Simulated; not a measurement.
A run. Input:

Input:
```yaml
crystal:
  lattice:
    - [2.7000006105, 0.0, 0.0]
    - [-1.3500003052, 2.3382691189, 0.0]
    - [0.0, 0.0, 17.6]
  atoms:
    - { symbol: Ru, position: [0.0, 0.0, 0.6875] }
    - { symbol: Ru, position: [0.3333333333, 0.6666666667, 0.8125] }
    - { symbol: Ru, position: [0.6666666667, 0.3333333333, 0.9375] }
    - { symbol: Ru, position: [0.3333333333, 0.6666666667, 0.0625] }
    - { symbol: Ru, position: [0.6666666667, 0.3333333333, 0.1875] }
    - { symbol: Ru, position: [0.0, 0.0, 0.3125] }
    - { symbol: Ru, position: [0.3333333333, 0.6666666667, 0.4375] }
    - { symbol: Ru, position: [0.6666666667, 0.3333333333, 0.5625] }
kpoints:
  mp_grid: { grid: [14, 14, 2] }
basis: { xc_grid: 2 }
hamiltonian:
  xc: pbe
  pseudopotentials: { kind: paw }
scf:
  occupations: { method: gaussian, width: 0.1 }
relax:
  f_tol: 0.02
  max_steps: 150
  cell: {}
output: { eigenvalues: true }
```

Output (shortened):

```
Pseudopotential: Ru, paw, valence charge 16
Functional definition: PBE
Crystal: 8 atoms, lattice volume = 111.115 Å³
Basis set: ecut = 420 eV, 2201 PW (Γ), exchange–correlation on 40×40×240 points (8 copies of the dense FFT grid, shifted against one another)
Bands: 77, of which v1, the nominal top of the filled ones, is band 64 counted from 1 (63 counted from 0)
Symmetry: 12 space group operations
Space group: P-3m1 (ITA 164), of the structure as read, at distance tolerance 4.8e-5 Å
k-points: 48 of 392
SCF 1 converged in 7 iterations: F = -47028.782914 eV  dr2 = 4.09e-8
relax step   1: F+E_penalty+E_count = -47028.78291393 eV  Δ(F+E_penalty+E_count) = +0.000e0 eV  max|allowed force component| = 4.578e-1 eV/Å  Δτ_max = 0.0000 Å  P = -1.531 GPa  Ω = 111.115 Å³  (7 SCF iters, dr2 threshold 1.00e-7 eV, accepted)
Crystal: 8 atoms, lattice volume = 109.861 Å³
Basis set: ecut = 420 eV, 2189 PW (Γ), exchange–correlation on 40×40×240 points (8 copies of the dense FFT grid, shifted against one another)
SCF 2 converged in 7 iterations: F = -47028.787990 eV  dr2 = 1.89e-7
relax step   2: F+E_penalty+E_count = -47028.78799044 eV  Δ(F+E_penalty+E_count) = -5.077e-3 eV  max|allowed force component| = 4.675e-1 eV/Å  Δτ_max = 0.0853 Å  P = +2.354 GPa  Ω = 109.861 Å³  energy of the carried Pulay correction = +5.379e-4 eV  (7 SCF …
Crystal: 8 atoms, lattice volume = 110.688 Å³
SCF 3 converged in 7 iterations: F = -47028.822988 eV  dr2 = 3.58e-8
relax step   3: F+E_penalty+E_count = -47028.82298767 eV  Δ(F+E_penalty+E_count) = -3.500e-2 eV  max|allowed force component| = 7.206e-2 eV/Å  Δτ_max = 0.0444 Å  P = -0.332 GPa  Ω = 110.688 Å³  energy of the carried Pulay correction = +1.826e-4 eV  (7 SCF …
Crystal: 8 atoms, lattice volume = 110.577 Å³
SCF 4 converged in 6 iterations: F = -47028.823737 eV  dr2 = 3.28e-8
relax step   4: F+E_penalty+E_count = -47028.82373654 eV  Δ(F+E_penalty+E_count) = -7.489e-4 eV  max|allowed force component| = 3.228e-2 eV/Å  Δτ_max = 0.0037 Å  P = -0.005 GPa  Ω = 110.577 Å³  energy of the carried Pulay correction = +2.299e-4 eV  (6 SCF …
Crystal: 8 atoms, lattice volume = 110.582 Å³
SCF 5 converged in 6 iterations: F = -47028.823807 eV  dr2 = 4.91e-10
relax step   5: F+E_penalty+E_count = -47028.82380683 eV  Δ(F+E_penalty+E_count) = -7.029e-5 eV  max|allowed force component| = 1.572e-2 eV/Å  Δτ_max = 0.0032 Å  P = -0.005 GPa  Ω = 110.582 Å³  energy of the carried Pulay correction = +2.276e-4 eV  (6 SCF …
Crystal: 8 atoms, lattice volume = 110.582 Å³
SCF 6 converged in 8 iterations: F = -47028.823563 eV  dr2 = 1.28e-14
relax step   6: F+E_penalty+E_count = -47028.82356275 eV  Δ(F+E_penalty+E_count) = +2.441e-4 eV  max|allowed force component| = 1.569e-2 eV/Å  Δτ_max = 0.0000 Å  P = -0.001 GPa  Ω = 110.582 Å³  stress off target by 2.97e-2 GPa  SCF on the basis re-selected at …
SCF converged after 8 iterations
Stability not checked: this state was not tested for a lower state beside it, because too few of the mixer's solves of this state at the end of the SCF gave a …
Free energy (F): -47028.823563 eV
Harris-Foulkes:  -47028.823563 eV  (|F-HF|=7.28e-12)
Internal energy: -47028.780662 eV  (E = F + TS)
E sigma→0 (E₀):  -47028.802112 eV
Entropy (-TS):   -0.042901 eV (-5.363 meV/atom)
Fermi energy:    22.948005 eV
--- Per-component energies (eV) ---
  E_band       = -481.336928
  E_kinetic    = 4110.496508
  E_local      = -10230.685391  (includes V_loc(G=0)·N_el)
  E_nonlocal   = 2744.383044
  E_hartree    = 3290.024886
  E_xc         = -1523.514033
  E_vxc        = -1912.641480  (∫ρ·V_xc dr)
  E_paw        = -27685.588252  (= ΣΔE_a)
  E_vpaw       = -1772.937854  (= ΣTr[D̂ρ^β])
  E_aug_tail   = -0.001524  (compensation charges beyond the density's cutoff)
  E_ewald      = -17733.895900
  E_smearing   = -0.042901  (= −TS)
  E_closure    = 0.000000  (closes the sum)
  Σ components = -47028.823563   (vs F -47028.823563, Δ=0.00e0)
--- Forces (eV/Å), atoms counted from 1 ---
  atom   1  Ru     0.00000000     0.00000000     0.01230997
  atom   2  Ru     0.00000000     0.00000000    -0.01434497
  atom   3  Ru     0.00000000     0.00000000     0.01569257
  atom   4  Ru     0.00000000     0.00000000    -0.01569257
  atom   5  Ru     0.00000000     0.00000000     0.01434497
  atom   6  Ru     0.00000000     0.00000000    -0.01230997
  atom   7  Ru     0.00000000     0.00000000     0.00967404
  atom   8  Ru     0.00000000     0.00000000    -0.00967404
  max |Σ_I F_I| component: 3.47e-18 eV/Å
--- Stress (GPa, compression-positive) ---
       -0.016641       0.000000       0.000000
        0.000000      -0.016641       0.000000
        0.000000       0.000000       0.029712
  P = ⅓ Tr σ = -0.0012 GPa (-0.012 kbar)
--- Band table (eV; the first three rows and the last of 48) ---
  k-point 0: bands = ["-50.1900", "-50.0871", "-50.0034", "-49.9808", "-49.9610", "-49.9241", "-49.8804", "-49.8513", "-20.5923", "-20.3507", "-20.3172", "-20.0114", "-19.9769", "-19.7375", "-19.7375", "-19.6521", "-19.6501", "-19.6501", "-19.6082", …
  k-point 1: bands = ["-50.1900", "-50.0872", "-50.0003", "-49.9875", "-49.9552", "-49.9267", "-49.8797", "-49.8515", "-20.5897", "-20.3981", "-20.1851", "-20.1829", "-19.8016", "-19.7961", "-19.7375", "-19.7375", "-19.6501", "-19.6501", "-19.5557", …
  k-point 2: bands = ["-50.1831", "-50.0821", "-49.9966", "-49.9751", "-49.9556", "-49.9194", "-49.8762", "-49.8477", "-20.5777", "-20.3386", "-20.3085", "-20.0165", "-19.9828", "-19.7701", "-19.7490", "-19.6888", "-19.6682", "-19.6584", "-19.6215", …
  k-point 47: bands = ["-50.0085", "-49.9994", "-49.8470", "-49.8470", "-49.8104", "-49.8056", "-49.7998", "-49.7982", "-20.4093", "-20.3954", "-20.3096", "-20.2202", "-20.1920", "-20.1900", "-20.1642", "-20.1616", "-20.1244", "-20.1065", "-20.0619", …
--- Relaxed structure (5 steps of the walk, 5 accepted, 1 SCFs on fresh bases) ---
  F+E_penalty+E_count = -47028.82356275 eV   max|allowed force component| = 1.569e-2 eV/Å   (the final SCF, on the basis selected at the relaxed cell)
  cell:  # Å, volume = 110.5825 Å³
    - [2.7022766349383915, -2.8891843756973778e-11, -5.617155380567669e-19]
    - [-1.351138317444175, 2.3402402139242207, -5.617155380671665e-19]
    - [-3.66155230913354e-18, -6.341994633912013e-18, 17.486222702114546]
  atoms:
    - { symbol: Ru, position: [2.316571368446737e-19, 2.3165713684610353e-19, 0.6879801510779393] }
    - { symbol: Ru, position: [0.3333333333333333, 0.6666666666666666, 0.8151186318237101] }
    - { symbol: Ru, position: [0.6666666666666666, 0.33333333333333326, 0.9394291123824413] }
    - { symbol: Ru, position: [0.3333333333333333, 0.6666666666666666, 0.060570887617558626] }
    - { symbol: Ru, position: [0.6666666666666666, 0.33333333333333326, 0.1848813681762898] }
    - { symbol: Ru, position: [-2.316571368446738e-19, -2.3165713684610343e-19, 0.3120198489220606] }
    - { symbol: Ru, position: [0.3333333333333333, 0.6666666666666666, 0.43673714990540896] }
    - { symbol: Ru, position: [0.6666666666666666, 0.33333333333333326, 0.5632628500945911] }
```

Cost: roughly 90 core-seconds on shared cores.

The start of the workflow was typed in or built on a structure type; neither database checked (COD, Materials Project) lists it. It is not the phase usual at ambient conditions (space group No. 194). Symmetry was held in the PBE relaxation; its stability against distortions is not shown here. The run is not spin-polarised. Scalar-relativistic: spin–orbit coupling is off unless named, which matters more the heavier the elements.

Potentials: the later of the program's two PAW sets.

The program is a plane-wave DFT code.
